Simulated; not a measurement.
Question: NbN in space group P-6m2 (No. 187; Nb on 1f, N on 1c) is relaxed with DFT-PBE with PAW potentials. What lattice parameters of the conventional cell result?

Answer: a = 2.961 Å, c = 2.882 Å.

Question: Is it a metal or does it have a gap at this level?

Answer: No gap at this level.

The workflow started from a Materials Project entry (that database holds measured and hypothetical structures alike); the Crystallography Open Database files this formula in space group No. 187, but the cells were not matched. It is not the phase usual at ambient conditions (space group No. 225). Symmetry was held in the PBE relaxation; its stability against distortions is not shown here. No spin polarisation was allowed. Scalar-relativistic: spin–orbit coupling is off unless named, which matters more the heavier the elements.

Potentials: the earlier of the program's two PAW sets.
